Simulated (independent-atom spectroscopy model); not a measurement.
# Angle-resolved photoemission from 1.9 nm WS₂ on Si

Model calculation of the angle-resolved photoelectron peak ratio of a uniform film on a substrate, with effective attenuation lengths from TPP-2M inelastic mean free paths (nominal band gaps) corrected for elastic scattering by the single-scattering albedo, Dirac-Hartree-Slater cross sections, magic-angle geometry in the dipole approximation. Angles are from the surface normal. Film WS₂ (7.33 g/cm³) on Si (2.33 g/cm³), photon energy 1486.7 eV, peaks W 4d5/2 (film) and Si 2s (substrate).

Attenuation lengths: 1.81 nm for the film peak in the film, 1.92 nm for the substrate peak in the film and 2.75 nm in the substrate.

The ratio is R = R∞·[1 − exp(−d/(L_f cos θ))]/exp(−d/(L_s cos θ)), with L_f and L_s the first two lengths and R∞ = 2.361 the ratio of the bulk signals, which holds the third.

```tsv
emission angle (°)	film/substrate ratio
0	4.14
10	4.24
20	4.56
30	5.21
40	6.42
45	7.42
50	8.88
55	11.2
```
